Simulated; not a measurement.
ZnCu2SnSe4 in space group I-4 (No. 82; Pearson symbol tI16) at seven volumes, HSE06 in a plane-wave PAW code, shape and atoms relaxed at each. One row is withheld.

| V (Å³/atom) | P (GPa) | gap on the k-mesh (eV) |
|---|---|---|
| 21.367 | 7.05 | 1.09 |
| 22.071 | 4.27 | 1.01 |
| 22.776 | ? | ? |
| 23.480 | -0.01 | 0.87 |
| 24.184 | -1.64 | 0.82 |
| 24.889 | -3.00 | 0.77 |
| 25.593 | -4.14 | 0.72 |

### Question
Fit the shown pressures and predict the withheld one.

### Answer
Third-order Birch–Murnaghan: P = (3/2)B₀(x^(7/2) − x^(5/2))[1 + (3/4)(B′ − 4)(x − 1)] with x = (V₀/V)^(2/3). Least squares on the six rows gives V₀ = 23.476 Å³/atom, B₀ = 59.33 GPa, B′ = 4.94. At V = 22.776, x = 1.0204 and P = 1.94 GPa. The run itself gave 1.94 GPa.

### Question
Do the same for the gap.

### Answer
A parabola in y = ln(V/V₀) gives E_g = 0.87 + (-2.0)y + (3)y² eV, coefficients rounded; at y = -0.0303 the unrounded fit gives 0.94 eV. The run gave 0.94 eV.

The cell was relaxed with HSE06 under the symmetry of its start. The run is not spin-polarised. Spin–orbit coupling is left out wherever it is not named.

Potentials: the later of the program's two PAW sets.
